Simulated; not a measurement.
LaLuO3:
```yaml
crystal:
  lattice:
    - [4.19302, 0.00000, 0.00000]
    - [0.00000, 4.19302, 0.00000]
    - [0.00000, 0.00000, 4.19302]
  atoms:
    - { symbol: La, position: [0.00000, 0.00000, 0.00000] }
    - { symbol: Lu, position: [0.50000, 0.50000, 0.50000] }
    - { symbol: O, position: [0.00000, 0.50000, 0.50000] }
    - { symbol: O, position: [0.50000, 0.50000, 0.00000] }
    - { symbol: O, position: [0.50000, 0.00000, 0.50000] }
```

Relaxed with PBEsol. Special points in fractions of this cell's reciprocal vectors: Γ (0.000, 0.000, 0.000); X (0.000, 0.500, 0.000); M (0.500, 0.500, 0.000); R (0.500, 0.500, 0.500).

Task: List the band energies nearest the valence-band maximum at these points for plane-wave PAW PBEsol.

Result: In eV from the valence-band maximum; about four levels below and three above (degenerate sets whole), none deeper than 8.9 eV; points with the same levels are listed once.

```json
[
 {"k": "Γ", "below": "-1.08 -1.08 -1.08 0.00 0.00 0.00", "above": "1.43 1.43 1.71"},
 {"k": "X", "below": "-1.23 -1.20 -0.15 -0.15", "above": "1.55 1.56 1.69"},
 {"k": "M", "below": "-1.36 -1.12 -1.12 -0.48", "above": "1.58 1.58 1.74 1.74"},
 {"k": "R", "below": "-1.45 -1.45 -1.45 -1.32 -1.32 -1.32", "above": "1.63 1.63 1.63"}
]
```

Space group Pm-3m (cubic perovskite). A made-up cell: these elements were put on the sites of a structure type; neither database checked (COD, Materials Project) lists it. Whether it is the stable phase at ambient conditions was not checked. The cell was relaxed with PBEsol under the symmetry of its start. At this level the phase is dynamically unstable (imaginary phonons). Scalar-relativistic: spin–orbit coupling is off unless named, which matters more the heavier the elements.

Potentials: the earlier of the program's two PAW sets. The files were generated under PBE; for other functionals the program regenerates the frozen cores, and for LDA and PBEsol the local potential too.
